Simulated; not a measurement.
ZnO:
```xyz
2
Lattice="0.0000 2.1371 2.1371 2.1371 0.0000 2.1371 2.1371 2.1371 0.0000" Properties=species:S:1:pos:R:3 pbc="T T T"
Zn     2.1371     2.1371     2.1371
O      0.0000     0.0000     0.0000
```

Relaxed with HSE06. Special points in fractions of this cell's reciprocal vectors: Γ (0.000, 0.000, 0.000); X (0.500, 0.000, 0.500); U (0.625, 0.250, 0.625); K (0.375, 0.375, 0.750); L (0.500, 0.500, 0.500); W (0.500, 0.250, 0.750).

### Question
List the band energies nearest the valence-band maximum at these points for plane-wave PAW HSE06.

### Answer
In eV from the valence-band maximum; about four levels at or below it (degenerate sets whole), none deeper than 8.9 eV; … stands for higher levels left out; points with the same levels are listed once.

| k | below | above |
|---|---|---|
| Γ | -5.94 -5.94 -1.20 -1.20 -1.20 | … |
| X | -5.53 -5.53 -5.26 -2.77 -2.77 | … |
| U | -5.59 -4.26 -3.47 -1.53 | … |
| L | -5.65 -5.65 -4.37 0.00 0.00 | … |
| W | -5.38 -3.79 -3.79 -2.26 | … |

Space group Fm-3m (rock salt). This is a known high-pressure phase of the composition, computed here at zero pressure and temperature. The HSE06 relaxation kept the symmetry of its start; its stability against distortions is not shown here. An earlier PBEsol relaxation had started from a tenorite-type cell and ended in rock salt; the volume moved by -21 % from that first start. The hybrid was solved on a coarse mesh, the path and, where they were found, the r²SCAN edge points; its band edges are the extreme levels among these.

Potentials: the later of the program's two PAW sets.
